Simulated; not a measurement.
Input and command of a calculation (plane waves; scalar-relativistic PAW potentials unless the input names others):

```yaml
crystal:
  lattice:
    - [4.0301728697, 0.0, 0.0]
    - [0.0, 4.0301728697, 0.0]
    - [0.0, 0.0, 4.0301728697]
  atoms:
    - { symbol: Nb, position: [0.0, 0.0, 0.0] }
    - { symbol: Re, position: [0.0, 0.5, 0.5] }
    - { symbol: Re, position: [0.5, 0.0, 0.5] }
    - { symbol: Re, position: [0.5, 0.5, 0.0] }
basis:
  ecutwfc: 420
kpoints:
  mp_grid: { grid: [10, 10, 10] }
hamiltonian:
  xc: pbe
scf:
  occupations: { method: gaussian, width: 0.1 }
  initial_density: { chi_scale: 0.3 }
output:
  forces: true
  eigenvalues: true
  stress: true
```

```bash
dft run input.yaml --threads 1 --pin off --max-ram 1331MiB --backend cpu --events-out ev --progress --plain --runs-dir out
```

Abridged log:
```
Basis set: ecut = 420 eV, 1309 PW (Γ), exchange–correlation on 54×54×54 points (8 copies of the dense FFT grid, shifted against one another)
Bands: 35, of which v1, the nominal top of the filled ones, is band 29 counted from 1 (28 counted from 0)
Symmetry: 48 space group operations
k-points: 56 of 1000
SCF iter   1: F=—  HF=-37158.135520 eV  |F-HF|=—  |Δ(HF+E_count)|=         —  Δρ=9.89e-2  dr2=1.15e1  ethr=3.10e-3  ⟨swp⟩=4.6  Hψ=6240  notcnv=0
SCF iter   2: F=—  HF=-37156.506368 eV  |F-HF|=—  |Δ(HF+E_count)|=    1.63e0  Δρ=4.98e-2  dr2=2.66e0  ethr=3.10e-3  ⟨swp⟩=2.0  Hψ=3241  notcnv=0  defer=61
SCF iter   3: F=—  HF=-37155.979092 eV  |F-HF|=—  |Δ(HF+E_count)|=   5.27e-1  Δρ=6.50e-3  dr2=1.90e-2  ethr=3.10e-3  ⟨swp⟩=2.2  Hψ=2872  notcnv=0  defer=61
SCF iter   4: F=—  HF=-37155.978138 eV  |F-HF|=—  |Δ(HF+E_count)|=   9.54e-4  Δρ=1.33e-3  dr2=1.57e-3  ethr=3.27e-5  ⟨swp⟩=2.8  Hψ=3760  notcnv=0  defer=50
SCF iter   5: F=—  HF=-37155.977831 eV  |F-HF|=—  |Δ(HF+E_count)|=   3.07e-4  Δρ=2.96e-4  dr2=7.23e-5  ethr=2.70e-6  ⟨swp⟩=2.2  Hψ=2529  notcnv=0  defer=50
SCF iter   6: F=—  HF=-37155.977822 eV  |F-HF|=—  |Δ(HF+E_count)|=   9.76e-6  Δρ=7.98e-5  dr2=4.08e-6  ethr=1.25e-7  ⟨swp⟩=2.0  Hψ=2503  notcnv=0  defer=50
SCF iter   7: F=-37155.977821 eV  HF=-37155.977821 eV  |F-HF|=4.69e-9  |Δ(HF+E_count)|=   7.15e-7  Δρ=9.71e-6  dr2=3.96e-8  ethr=1.72e-10  ⟨swp⟩=6.6  Hψ=8627  notcnv=0
SCF 1 converged in 7 iterations: F = -37155.977821 eV  dr2 = 3.96e-8
SCF converged after 7 iterations
Free energy (F): -37155.977821 eV
Harris-Foulkes:  -37155.977821 eV  (|F-HF|=4.69e-9)
Internal energy: -37155.961259 eV  (E = F + TS)
E sigma→0 (E₀):  -37155.969540 eV
Entropy (-TS):   -0.016562 eV (-4.140 meV/atom)
Fermi energy:    20.927571 eV
--- Forces (eV/Å), atoms counted from 1 ---
  atom   1  Nb     0.00000000     0.00000000     0.00000000
  atom   2  Re     0.00000000     0.00000000     0.00000000
  atom   3  Re     0.00000000     0.00000000     0.00000000
  atom   4  Re     0.00000000     0.00000000     0.00000000
--- Stress (GPa, compression-positive) ---
      -10.532027       0.000000       0.000000
        0.000000     -10.532027       0.000000
        0.000000       0.000000     -10.532027
  P = ⅓ Tr σ = -10.5320 GPa (-105.320 kbar)
```

Apart from outputs and empty bands, the input differs from a reference run on usual settings in scf.initial_density.chi_scale: not typed → 0.3. The reference, at the same geometry (not necessarily relaxed), gave pressure -10.53 GPa, largest force 0.000 eV/Å, no gap on the mesh. This run converged in 7 SCF iterations (reference: 6) with an energy at zero smearing within 0.01 meV/atom of the reference's, pressure -10.53 GPa, largest force 0.000 eV/Å, no gap on the mesh.

Of two timed runs behind this (inputs of 4 atoms), the shorter needed 5.4 s of wall time and the longer 6.5 s, on one thread (processor not recorded). For example: PBE single point, 5.4 s. The program was a development build.
